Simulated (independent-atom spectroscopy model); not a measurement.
CsRb₂PdF₅: ion backscattering

Material: CsRb₂PdF₅, density 4.281 g/cm³ (from a DFT-relaxed cell). Calculated for a thin film: kinematic factor at the mean atomic weight, Rutherford cross section in the laboratory frame with L'Ecuyer screening, area = atoms × cross section. Energy loss, isotope splitting and nuclear resonances are left out, resolution is ideal, and atoms about as light as the ion give no peak.

Conditions: 2 MeV ⁴He ions, scattering angle 150°.

```tsv
energy (keV)	assignment	relative intensity	kinematic factor	cross section (b/sr)
900	F	12.5	0.4498	0.111
1679	Rb	90.7	0.8395	2.02
1738	Pd	70.0	0.8690	3.12
1787	Cs	100.0	0.8937	4.45
```

Question: How do the shares of the listed intensity compare with the atomic fractions?

Answer: Cs: 36.6 % of the intensity, 11.1 % of the atoms; Rb: 33.2 % of the intensity, 22.2 % of the atoms; Pd: 25.6 % of the intensity, 11.1 % of the atoms; F: 4.6 % of the intensity, 55.6 % of the atoms. The Rutherford cross section grows roughly as Z².
